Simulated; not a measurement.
The relaxed structure here is a generated cell of TiAl: the first start was made by placing the elements on the sites of a structure type, and the end was not matched to a known phase here, so it may be hypothetical. Known forms of TiAl include space group No. 123.

One stationary structure of TiAl. Calculation: r2SCAN (plane waves to 500 eV, PAW, scalar-relativistic).

```cif
data_Al2Ti2
_chemical_formula_sum 'Al2 Ti2'
_space_group_name_H-M_alt 'P 1'
_space_group_IT_number 1
_cell_length_a 4.48974
_cell_length_b 4.48974
_cell_length_c 4.48974
_cell_angle_alpha 60.000
_cell_angle_beta 60.000
_cell_angle_gamma 60.000
loop_
_space_group_symop_operation_xyz
  'x, y, z'
loop_
_atom_site_label
_atom_site_type_symbol
_atom_site_fract_x
_atom_site_fract_y
_atom_site_fract_z
_atom_site_occupancy
Al1 Al 0.25000 0.25000 0.25000 1
Al2 Al 0.00000 0.00000 0.00000 1
Ti1 Ti 0.50000 0.50000 0.50000 1
Ti2 Ti 0.75000 0.75000 0.75000 1
```

Task: Determine the symmetry and give the standard cell with its independent sites.

Result: Space group Fd-3m, origin choice 1 (No. 227); a = b = c = 6.349 Å, α = β = γ = 90.00°

```tsv
atom	site	symmetry	x	y	z
Al	8b	-43m	0.5000	0.5000	0.5000
Ti	8a	-43m	0.0000	0.0000	0.0000
```

This is the AFLOW prototype AB_cF16_227_a_b (B32, as in NaTl).

Task: Give the shortest distances between elements (the closest pairs, up to four, under 3.6 Å).

Result: Al–Ti 2.75 Å; Ti–Ti 2.75 Å; Al–Al 2.75 Å.

```yaml
volume_per_atom: 16.00 Å³
band_gap: no gap (metallic)
Density of states at the Fermi level: about 1.4 states/eV/atom (0.05 eV Fermi–Dirac broadening, 13×13×13 k-mesh)
```

No spin polarisation in the result. A magnetic state may lie lower.

The run could not lower the symmetry of its start; a shaken copy of this end point relaxes with r2SCAN to I4₁/amd (No. 141), 0.33 eV/atom lower.
